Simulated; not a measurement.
# Notes on TiPd

```
CELL_PARAMETERS angstrom
3.08539 0.00000 0.00000
0.00000 3.08539 0.00000
0.00000 0.00000 3.08539
ATOMIC_POSITIONS crystal
Pd 0.50000 0.50000 0.50000
Ti 0.00000 0.00000 0.00000
```

The numbers come from plane-wave PAW DFT: r2SCAN, no spin polarisation, 500 eV, 8×8×8 Γ-centred k points, tetrahedron occupations. Nothing was relaxed.

Problem. Is it stable against the elements?

Solution. -0.42 eV an atom against the elements' usual phases (free molecules for gases, crystals otherwise, with no correction for O₂ or N₂), so it is bound against them; other compounds may still compete. Relaxing would lower it.

Problem. What does the stress say?

Solution. The pressure is 13.0 GPa (compression positive), so with the atoms held at these fractions the cell would first expand.

Problem. Is there a gap?

Solution. It is a metal, with about 2.8 states/eV a cell as the mean within 0.25 eV of the Fermi level, mostly Ti d (73 %) and Pd d (15 %).

Problem. What do density and ELF say about some of the short contacts?

Solution. Pd–Ti at 2.67 Å: least valence density 0.28 e/Å³ and ELF 0.18 there. Pd–Pd at 3.09 Å: least valence density 0.24 e/Å³ and ELF 0.29 there. Ti–Ti at 3.09 Å: least valence density 0.16 e/Å³ and ELF 0.23 there. These are pseudo-fields; inside the PAW spheres they differ from the all-electron ones.

Problem. Which element gives electrons and which takes them?

Solution. Bader charges in e: Ti +1.42, Pd -1.42. In the mean Ti gives up most and Pd takes most.

Origin: a known structure type with other elements, at an estimated volume, so it need not be a known compound. Caveats: empty levels are not fully converged; many states at the Fermi level without spin polarisation, so a magnetic state may lie lower; forces and stress under tetrahedra may miss the slope of the energy.

Timing: the run behind this (2 atoms in its input) took 13 s of wall time on one thread (processor not recorded). The program was a development build.
